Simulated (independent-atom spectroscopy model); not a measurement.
# Data sheet for Tl₂S₅ from an independent-atom model

Density 4.967 g/cm³ (from a DFT-relaxed cell); formula mass 569 g/mol; mass fractions Tl 71.8 %, S 28.2 %.

**Electron mean free paths.** Computed with TPP-2M (inelastic) and free-atom Dirac partial waves (elastic, transport); the effective attenuation length for overlayers is L = λ(1 − 0.738 ω) with albedo ω = λ/(λ + λ_tr). The TPP-2M gap parameter is set to 0, which shortens the paths if the solid is an insulator. Both formulas are extrapolated above 2 keV.

TPP-2M valence count per formula unit: 36; free-electron plasmon energy 16.1 eV.

```tsv
energy (eV)	inelastic λ (nm)	elastic (nm)	transport (nm)	albedo	attenuation length (nm)
100	0.528	0.409	1.08	0.329	0.400
128	0.583	0.459	1.38	0.297	0.455
170	0.669	0.523	1.84	0.267	0.538
500	1.32	0.986	4.59	0.223	1.10
1200	2.54	1.64	10.5	0.195	2.17
1400	2.86	1.80	12.4	0.188	2.46
2000	3.80	2.22	18.7	0.169	3.32
5000	8.03	3.97	62.1	0.115	7.35
```

**Photoelectron survey.** Simulated survey. Each area is atoms × Dirac-Hartree-Slater cross section × dipole angular factor (unpolarised light) × TPP-2M mean free path, with flat transmission and tabulated elemental binding energies, so there are no chemical shifts. The TPP-2M gap parameter is set to 0, which shortens the paths if the solid is an insulator. Listed are full shells bound by more than 14 eV, with kinetic energy above 150 eV and area above 1 % of the strongest (a doublet is listed only if both partners pass the cuts on binding and kinetic energy, and then whole if its stronger partner passes 1 %); Auger lines and the 2s levels of N, O and F are left out, and shallow levels are bands in real solids.

Conditions: photon energy 1486.7 eV, 45° between source and analyser.

| binding energy (eV) | assignment | relative intensity |
| --- | --- | --- |
| 73.5 | Tl 5p3/2 | 10.3 |
| 94.6 | Tl 5p1/2 | 4.1 |
| 117.8 | Tl 4f7/2 | 100.0 |
| 122.2 | Tl 4f5/2 | 78.4 |
| 136.0 | Tl 5s | 4.0 |
| 162.5 | S 2p3/2 | 22.8 |
| 163.6 | S 2p1/2 | 11.7 |
| 230.9 | S 2s | 25.2 |
| 385.0 | Tl 4d5/2 | 90.7 |
| 405.7 | Tl 4d3/2 | 62.1 |
| 609.5 | Tl 4p3/2 | 37.2 |
| 720.5 | Tl 4p1/2 | 11.5 |
| 846.2 | Tl 4s | 8.7 |

**Core-loss edges.** Simulated for a thin specimen: atoms × partial cross section (first Born approximation, Dirac-Hartree-Slater continuum), single scattering, no white lines or giant resonances. Listed are K, p, d and f edges from 35 to 3200 eV; where a pair is split by more than 0.35 of the window only the lower edge is given, and overlap of windows is ignored.

Conditions: 100 keV beam, collection semi-angle 50 mrad, window 50 eV.

```
edge (eV)  assignment  relative intensity  cross section (b)
       74       Tl O3                42.9              52200
      118     Tl N6,7                 9.0              11000
      162      S L2,3               100.0              48600
      385       Tl N5                 1.1               1300
      610       Tl N3                0.50                608
     2389       Tl M5               0.083                102
     2472         S K               0.082               39.7
     2957       Tl M3               0.024               29.8
```

**Photon attenuation.** Computed as the mass-weighted sum of elemental attenuation coefficients from the Elam tables.

```
hν (keV)  μ/ρ (cm²/g)  half-value layer (mm)  photo (%)  coherent (%)  incoherent (%)
    4.12        975.6                0.00143       99.3           0.7             0.0
   8.048        182.4                0.00765       97.5           2.5             0.0
      15        111.9                 0.0125       97.7           2.2             0.1
      30        21.63                 0.0645       94.8           4.7             0.5
    33.6        16.08                 0.0868       94.0           5.4             0.6
      40        10.23                  0.136       92.3           6.6             1.1
     300       0.3125                   4.47       65.0           6.9            28.0
     511       0.1344                   10.4       40.4           5.9            53.7
     635       0.1042                   13.4       31.5           5.0            63.4
   661.7      0.09970                   14.0       30.0           4.8            65.1
```
